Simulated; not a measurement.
# Is this Zn3In4O stable against decomposition?

Computed with an electronic-structure code, DFT PBE, scalar-relativistic, plane waves, PAW. All cells share a 420 eV cutoff and Γ-centred k meshes spaced about 0.3 Å⁻¹ or finer (0.25 for metals, 2π included). No spin polarisation.

Formation energies are uncorrected and refer to the elements' standard structures at the same level (O₂ as a molecule).

These are static total energies at zero pressure.

The competitors are the elements and 11 reference phases of this chemical system (from databases or known types, among them In2O, In2O3, InO, InO2, Zn3In, Zn3In2O6, Zn5O12, ZnIn2O4), relaxed at the same level; other known phases may be missing.

The candidate was reached from: a cell proposed by chemical analogy.

```cif
data_structure
_symmetry_space_group_name_H-M 'P3m1'
_symmetry_Int_Tables_number 156
_cell_length_a 3.2810
_cell_length_b 3.2810
_cell_length_c 17.9460
_cell_angle_alpha 90.000
_cell_angle_beta 90.000
_cell_angle_gamma 120.000
_cell_volume 167.31
loop_
_atom_site_label
_atom_site_type_symbol
_atom_site_symmetry_multiplicity
_atom_site_Wyckoff_symbol
_atom_site_fract_x
_atom_site_fract_y
_atom_site_fract_z
_atom_site_occupancy
Zn1 Zn 1 b 0.33333 0.66667 0.96476 1
Zn2 Zn 1 a 0.00000 0.00000 0.11868 1
Zn3 Zn 1 a 0.00000 0.00000 0.85058 1
In1 In 1 c 0.66667 0.33333 0.71861 1
In2 In 1 b 0.33333 0.66667 0.24233 1
In3 In 1 a 0.00000 0.00000 0.55959 1
In4 In 1 c 0.66667 0.33333 0.39935 1
O1 O 1 a 0.00000 0.00000 0.01011 1
```

Question: Is it stable, and against what?

Answer: Not stable. Its formation energy is -0.217 eV/atom. The lowest competing mixture at this composition is this:

```json
{"phase": "Zn", "space group": "-", "source": "element", "share of atoms": "0.2500", "ΔE_f (eV/atom)": "-0.0039"}
{"phase": "In", "space group": "-", "source": "element", "share of atoms": "0.5000", "ΔE_f (eV/atom)": "-0.0017"}
{"phase": "ZnO", "space group": "P6_3mc (No. 186)", "source": "COD", "share of atoms": "0.2500", "ΔE_f (eV/atom)": "-1.424"}
```

The lowest database cells of Zn (-0.0039) and In (-0.0017) lie slightly below the reference, hence the non-zero entries.

The mixture lies at -0.358 eV/atom, and the candidate lies 141 meV/atom above it. The candidate matches no cell in the subsets of the Crystallography Open Database and the Materials Project at hand. It is metastable at best. Phonons aren't part of this comparison.
